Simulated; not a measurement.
Input:

Input:
```yaml
crystal:
  lattice:
    - [4.3690307274, 0.0, 0.0]
    - [0.0, 4.3899975125, 0.0]
    - [0.0, 0.0, 12.4039117613]
  atoms:
    - { symbol: In, position: [0.0, 0.0, 0.9954217017] }
    - { symbol: As, position: [0.0, 0.5, 0.8715425045] }
    - { symbol: In, position: [0.5, 0.5, 0.7460778269] }
    - { symbol: As, position: [0.5, 0.0, 0.6222446981] }
    - { symbol: In, position: [0.0, 0.0, 0.4972019785] }
    - { symbol: As, position: [0.0, 0.5, 0.3722201813] }
    - { symbol: Ga, position: [0.5, 0.5, 0.2632508468] }
    - { symbol: Sb, position: [0.5, 0.0, 0.1394772622] }
kpoints:
  mp_grid: { grid: [9, 9, 4] }
basis: { xc_grid: 2 }
hamiltonian:
  xc: pbe
  pseudopotentials: { paw: { folder: ./paw }, kind: paw }
scf:
  occupations: { method: gaussian, width: 0.05 }
relax:
  f_tol: 0.01
  max_steps: 60
  cell: { stress_tol: 0.008 }
output: { eigenvalues: true }
```

Output (shortened):

```
Pseudopotential: In, paw, valence charge 13
Pseudopotential: As, paw, valence charge 15
Pseudopotential: Ga, paw, valence charge 13
Pseudopotential: Sb, paw, valence charge 15
Functional definition: PBE
Crystal: 8 atoms, lattice volume = 237.907 Å³
Basis set: ecut = 420 eV, 4709 PW (Γ), exchange–correlation on 60×60×180 points (8 copies of the dense FFT grid, shifted against one another)
Bands: 68, of which v1, the nominal top of the filled ones, is band 56 counted from 1 (55 counted from 0)
Symmetry: 4 space group operations
Space group: Pmm2 (ITA 25), of the structure as read, at distance tolerance 6.2e-5 Å
k-points: 75 of 324 (time reversal used)
SCF 1 converged in 13 iterations: F = -41631.458863 eV  dr2 = 9.34e-8
relax step   1: F+E_penalty+E_count = -41631.45886259 eV  Δ(F+E_penalty+E_count) = +0.000e0 eV  max|allowed force component| = 2.661e-2 eV/Å  Δτ_max = 0.0000 Å  P = -0.043 GPa  Ω = 237.907 Å³  (13 SCF iters, dr2 threshold 1.00e-7 eV, accepted)
Crystal: 8 atoms, lattice volume = 237.474 Å³
Basis set: ecut = 420 eV, 4701 PW (Γ), exchange–correlation on 60×60×180 points (8 copies of the dense FFT grid, shifted against one another)
SCF 2 converged in 9 iterations: F = -41631.458697 eV  dr2 = 1.14e-8
relax step   2: F+E_penalty+E_count = -41631.45869703 eV  Δ(F+E_penalty+E_count) = +1.656e-4 eV  max|allowed force component| = 6.791e-2 eV/Å  Δτ_max = 0.0096 Å  P = +0.049 GPa  Ω = 237.474 Å³  energy of the carried Pulay correction = +6.159e-5 eV  (9 SCF …
Crystal: 8 atoms, lattice volume = 237.683 Å³
SCF 3 converged in 16 iterations: F = -41631.459077 eV  dr2 = 8.82e-13
relax step   3: F+E_penalty+E_count = -41631.45907724 eV  Δ(F+E_penalty+E_count) = -2.146e-4 eV  max|allowed force component| = 2.490e-3 eV/Å  Δτ_max = 0.0025 Å  P = +0.002 GPa  Ω = 237.683 Å³  energy of the carried Pulay correction = +3.185e-5 eV  (16 SCF iters, accepted)
Crystal: 8 atoms, lattice volume = 237.695 Å³
SCF 4 converged in 8 iterations: F = -41631.459086 eV  dr2 = 7.46e-10
relax step   4: F+E_penalty+E_count = -41631.45908608 eV  Δ(F+E_penalty+E_count) = -8.846e-6 eV  max|allowed force component| = 1.944e-3 eV/Å  Δτ_max = 0.0008 Å  P = +0.000 GPa  Ω = 237.695 Å³  energy of the carried Pulay correction = +3.011e-5 eV  (8 SCF …
Crystal: 8 atoms, lattice volume = 237.695 Å³
SCF 5 converged in 9 iterations: F = -41631.459054 eV  dr2 = 2.84e-13
relax step   5: F+E_penalty+E_count = -41631.45905412 eV  Δ(F+E_penalty+E_count) = +3.196e-5 eV  max|allowed force component| = 1.941e-3 eV/Å  Δτ_max = 0.0000 Å  P = +0.000 GPa  Ω = 237.695 Å³  stress off target by 1.64e-3 GPa  SCF on the basis re-selected at …
SCF converged after 9 iterations
Stability not checked: this state was not tested for a lower state beside it, because too few of the mixer's solves of this state at the end of the SCF gave a …
Free energy (F): -41631.459054 eV
Harris-Foulkes:  -41631.459054 eV  (|F-HF|=0.00e0)
Internal energy: -41631.458834 eV  (E = F + TS)
E sigma→0 (E₀):  -41631.458944 eV
Entropy (-TS):   -0.000220 eV (-0.028 meV/atom)
Fermi energy:    7.060239 eV
--- Per-component energies (eV) ---
  E_band       = -1285.822455
  E_kinetic    = 1219.218461
  E_local      = -14203.345469  (includes V_loc(G=0)·N_el)
  E_nonlocal   = 98.412293
  E_hartree    = 7083.727058
  E_xc         = -798.647372
  E_vxc        = -631.501586  (∫ρ·V_xc dr)
  E_paw        = -25205.611647  (= ΣΔE_a)
  E_vpaw       = -1936.060693  (= ΣTr[D̂ρ^β])
  E_aug_tail   = 0.000409  (compensation charges beyond the density's cutoff)
  E_ewald      = -9825.212566
  E_smearing   = -0.000220  (= −TS)
  E_closure    = 0.000000  (closes the sum)
  Σ components = -41631.459054   (vs F -41631.459054, Δ=0.00e0)
--- Forces (eV/Å), atoms counted from 1 ---
  atom   1  In     0.00000000     0.00000000    -0.00122867
  atom   2  As     0.00000000     0.00000000    -0.00050487
  atom   3  In     0.00000000     0.00000000    -0.00026227
  atom   4  As     0.00000000     0.00000000     0.00036703
  atom   5  In     0.00000000     0.00000000    -0.00062553
  atom   6  As     0.00000000     0.00000000     0.00010819
  atom   7  Ga     0.00000000     0.00000000     0.00194124
  atom   8  Sb     0.00000000     0.00000000     0.00020488
  max |Σ_I F_I| component: 1.43e-8 eV/Å
--- Stress (GPa, compression-positive) ---
       -0.000035       0.000000       0.000000
        0.000000      -0.001108       0.000000
        0.000000       0.000000       0.001636
  P = ⅓ Tr σ = 0.0002 GPa (0.002 kbar)
--- Band table (eV; the first three rows and the last of 75) ---
  k-point 0: bands = ["-28.2140", "-28.2097", "-28.2047", "-28.1992", "-28.1950", "-28.1386", "-28.1383", "-28.1345", "-28.1313", "-28.1300", "-28.0968", "-28.0960", "-28.0949", "-28.0902", "-28.0895", "-21.3876", "-21.3807", "-21.3801", "-21.3683", …
  k-point 1: bands = ["-28.2140", "-28.2097", "-28.2047", "-28.1992", "-28.1950", "-28.1386", "-28.1383", "-28.1345", "-28.1313", "-28.1300", "-28.0968", "-28.0959", "-28.0949", "-28.0902", "-28.0895", "-21.3876", "-21.3807", "-21.3801", "-21.3683", …
  k-point 2: bands = ["-28.2140", "-28.2097", "-28.2047", "-28.1992", "-28.1950", "-28.1386", "-28.1383", "-28.1345", "-28.1313", "-28.1300", "-28.0968", "-28.0959", "-28.0949", "-28.0902", "-28.0895", "-21.3876", "-21.3807", "-21.3801", "-21.3683", …
  k-point 74: bands = ["-28.2134", "-28.2099", "-28.2049", "-28.1993", "-28.1947", "-28.1387", "-28.1378", "-28.1346", "-28.1314", "-28.1297", "-28.0970", "-28.0954", "-28.0951", "-28.0899", "-28.0896", "-21.3889", "-21.3808", "-21.3764", "-21.3644", …
--- Relaxed structure (4 steps of the walk, 3 accepted, 1 SCFs on fresh bases) ---
  F+E_penalty+E_count = -41631.45905412 eV   max|allowed force component| = 1.941e-3 eV/Å   (the final SCF, on the basis selected at the relaxed cell)
  cell:  # Å, volume = 237.6953 Å³
    - [4.366596085884643, 0.0, 0.0]
    - [0.0, 4.383510947984656, 0.0]
    - [0.0, 0.0, 12.418108985619567]
  atoms:
    - { symbol: In, position: [0.0, 0.0, 0.9956799277580684] }
    - { symbol: As, position: [0.0, 0.5, 0.8715239767410848] }
    - { symbol: In, position: [0.5, 0.5, 0.746228415410678] }
    - { symbol: As, position: [0.5, 0.0, 0.6221711538490852] }
    - { symbol: In, position: [0.0, 0.0, 0.49724639824388817] }
    - { symbol: As, position: [0.0, 0.5, 0.37206222304843517] }
    - { symbol: Ga, position: [0.5, 0.5, 0.26320566239891297] }
    - { symbol: Sb, position: [0.5, 0.0, 0.1393192425498474] }
```

Cost: around 18 core-minutes (rough) on shared cores.

The start of the workflow was typed in or built on a structure type; neither database checked (COD, Materials Project) lists it. Its standing as an ambient phase is unchecked. The cell was relaxed with PBE under the symmetry of its start; its stability against distortions is not shown here. Spin–orbit coupling is left out wherever it is not named.

Potentials: the earlier of the program's two PAW sets.

The program is a plane-wave DFT code.
